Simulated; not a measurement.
BP:
Space group Pm-3m (No. 221); a = b = c = 2.6908 Å, α = β = γ = 90.00°

```tsv
atom	site	symmetry	x	y	z
B	1a	m-3m	0.0000	0.0000	0.0000
P	1b	m-3m	0.5000	0.5000	0.5000
```

Relaxed with PBEsol.

Question: Which orbitals make up the states near the Fermi level in plane-wave PAW PBEsol?

Answer: Within 0.5 eV of the Fermi level: P 3p 37 %, B 2p 35 %, B 2s 15 %, P 3s 7 %. Projections are on Löwdin-orthogonalised atomic valence shells; empty p or d shells of many metals are not among them.

Question: Tabulate the density of states.

Answer: States/eV per cell of 2 atoms, in 0.25 eV bins, energy from the Fermi level.

```tsv
E (eV)	total	P 3p	B 2p	B 2s
-7.85	0.50	0.24	0.14	0.06
-7.60	0.51	0.24	0.14	0.06
-7.35	0.49	0.23	0.14	0.05
-7.10	0.50	0.23	0.13	0.06
-6.85	0.50	0.22	0.13	0.06
-6.60	0.50	0.22	0.13	0.06
-6.35	0.50	0.22	0.13	0.06
-6.10	0.51	0.22	0.12	0.07
-5.85	0.52	0.21	0.12	0.09
-5.60	0.54	0.21	0.13	0.10
-5.35	0.56	0.21	0.13	0.11
-5.10	0.58	0.22	0.14	0.11
-4.85	0.60	0.22	0.15	0.12
-4.60	0.60	0.22	0.16	0.12
-4.35	0.60	0.21	0.16	0.12
-4.10	0.60	0.20	0.17	0.12
-3.85	0.64	0.22	0.19	0.12
-3.60	0.66	0.22	0.21	0.12
-3.35	0.64	0.21	0.20	0.12
-3.10	0.66	0.22	0.21	0.11
-2.85	0.64	0.22	0.21	0.11
-2.60	0.66	0.23	0.21	0.11
-2.35	0.67	0.24	0.22	0.11
-2.10	0.69	0.25	0.22	0.11
-1.85	0.69	0.26	0.22	0.11
-1.60	0.72	0.27	0.23	0.11
-1.35	0.77	0.29	0.25	0.12
-1.10	0.80	0.31	0.27	0.12
-0.85	0.80	0.31	0.27	0.12
-0.60	0.80	0.30	0.27	0.13
-0.35	0.78	0.30	0.27	0.12
-0.10	0.78	0.29	0.27	0.12
0.15	0.77	0.28	0.28	0.12
0.40	0.76	0.28	0.28	0.12
0.65	0.76	0.27	0.28	0.11
0.90	0.75	0.27	0.28	0.11
1.15	0.74	0.26	0.29	0.10
1.40	0.71	0.25	0.28	0.10
1.65	0.72	0.25	0.29	0.09
1.90	0.73	0.25	0.31	0.09
2.15	0.73	0.24	0.32	0.08
2.40	0.72	0.23	0.32	0.07
2.65	0.72	0.23	0.33	0.07
2.90	0.72	0.22	0.32	0.07
3.15	0.71	0.22	0.31	0.07
3.40	0.74	0.23	0.31	0.07
3.65	0.78	0.25	0.32	0.07
3.90	0.80	0.25	0.34	0.07
4.15	0.83	0.25	0.35	0.07
4.40	0.95	0.26	0.40	0.07
4.65	0.82	0.24	0.36	0.04
```

The start of the workflow was typed in or built on a structure type; neither database checked (COD, Materials Project) lists it. It is not the phase usual at ambient conditions (space group No. 216). The cell was relaxed with PBEsol under the symmetry of its start. At this level the phase is dynamically unstable (imaginary phonons). The volume moved by 16 % from the start of the relaxation. Its formation energy is positive at this level, so the cell may be metastable or incomplete.

Potentials: the earlier of the program's two PAW sets. The files were generated under PBE; for other functionals the program regenerates the frozen cores, and for LDA and PBEsol the local potential too.
